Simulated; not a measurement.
CaF2 (fluorite, space group No. 225) at seven volumes, PBE (plane waves, PAW), scaled uniformly. One row is withheld.

```
V (Å³/atom)  P (GPa)  gap on the k-mesh (eV)
-----------  -------  ----------------------
12.693             ?                       ?
13.112          5.50                    7.53
13.530          2.52                    7.34
13.949          0.00                    7.16
14.367         -2.15                    6.99
14.786         -3.97                    6.82
15.204         -5.52                    6.67
```

**Question.** Fit the shown pressures and predict the withheld one.

**Answer.** P = (3/2)B₀(x^(7/2) − x^(5/2))[1 + (3/4)(B′ − 4)(x − 1)] with x = (V₀/V)^(2/3). Least squares on the six rows gives V₀ = 13.948 Å³/atom, B₀ = 77.5 GPa, B′ = 4.45. At V = 12.693, x = 1.0649 and P = 9.02 GPa. The run itself gave 9.02 GPa.

**Question.** Do the same for the gap.

**Answer.** A parabola in y = ln(V/V₀) gives E_g = 7.16 + (-5.9)y + (2)y² eV; at y = -0.0943 that is 7.73 eV. The run gave 7.73 eV.

Space group Fm-3m (fluorite). Symmetry was held in the PBE relaxation.

Potentials: the later of the program's two PAW sets.
